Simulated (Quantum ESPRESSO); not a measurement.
Field gradients of LiPF₆ from PBE PAW (JTH datasets; density from pw.x of a modified build of Quantum ESPRESSO, gradients reconstructed from it by a script), 22.5 Ha, k-mesh 6×6×6 through Γ:

```xyz
8
Lattice="2.4013 1.3864 4.1538 -2.4013 1.3864 4.1538 0.0000 -2.7727 4.1538" Properties=species:S:1:pos:R:3 pbc="T T T"
Li     0.0000     0.0000     6.2307
P      0.0000     0.0000     0.0000
F     -0.4715     1.5272     7.3703
F      0.4715    -1.5272     5.0910
F     -1.0868    -1.1719     7.3703
F      1.0868     1.1719     5.0910
F      1.5583    -0.3552     7.3703
F     -1.5583     0.3552     5.0910
```
The cell was made here from a computed Materials Project entry: F3 and its equivalents moved by 0.04 Å along (0.77, -0.63, -0.13), space group kept. The parent is LiPF6 in R-3; whether this form has been observed was not checked. Stability against distortions was not tested.

Vzz is the sum of three terms, each taken along its main axis: the smooth valence density, the ions (nucleus and frozen core) with the augmentation charges of all other spheres, and the all-electron minus smooth density in the atom's own sphere. The split hangs on the datasets.  Cores are frozen. Against all-electron runs on small test molecules, this scheme's |Vzz| missed by −6 to +4 % (−29 % in KF) on F.

```json
[
 {"site": "F (atoms 3, 4, 5, 6, 7, 8)", "smooth valence density": "-0.144", "ions and other spheres": "0.514", "own sphere": "___", "Vzz (a.u.)": "___"}
]
```

Q: What belongs in the gaps?

A: 
- F (atoms 3, 4, 5, 6, 7, 8), own sphere: 1.746
- F (atoms 3, 4, 5, 6, 7, 8), Vzz (a.u.): 2.116
